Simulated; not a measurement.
CdTe:
```cif
data_Cd2Te2
_chemical_formula_sum 'Cd2 Te2'
_space_group_name_H-M_alt 'P63mc'
_space_group_IT_number 186
_space_group_name_Hall 'P 6c -2c'
_cell_length_a 4.52482
_cell_length_b 4.52482
_cell_length_c 7.42667
_cell_angle_alpha 90.000
_cell_angle_beta 90.000
_cell_angle_gamma 120.000
loop_
_atom_site_label
_atom_site_type_symbol
_atom_site_symmetry_multiplicity
_atom_site_Wyckoff_symbol
_atom_site_fract_x
_atom_site_fract_y
_atom_site_fract_z
_atom_site_occupancy
Cd1 Cd 2 b 0.66667 0.33333 0.00042 1
Te1 Te 2 b 0.66667 0.33333 0.37458 1
```

Relaxed with LDA.

### Question
Decompose the optical modes at the zone centre into irreducible representations, and say which are infrared and Raman allowed.

### Answer
Point group 6mm: Γ_opt = A1 + 2B1 + E1 + 2E2. Infrared: A1, E1. Raman: A1, E1, E2.

### Question
Assign frequencies (DFPT, LDA (plane waves, PAW); without the LO–TO term).

### Answer
E2 28, B1 110, A1 147, E2 149, E1 149, B1 150 cm⁻¹.

Subscripts of B labels follow the axes of the standard setting.

Space group P6_3mc (wurtzite). The first step of the workflow began from a Materials Project structure, measured or hypothetical; the Crystallography Open Database copy checked does not list it. It is not the phase usual at ambient conditions (space group No. 216). Symmetry was held in the LDA relaxation; its stability against distortions is not shown here. Spin–orbit coupling is left out wherever it is not named.

Potentials: the earlier of the program's two PAW sets. The files were generated under PBE; for other functionals the program regenerates the frozen cores, and for LDA and PBEsol the local potential too.
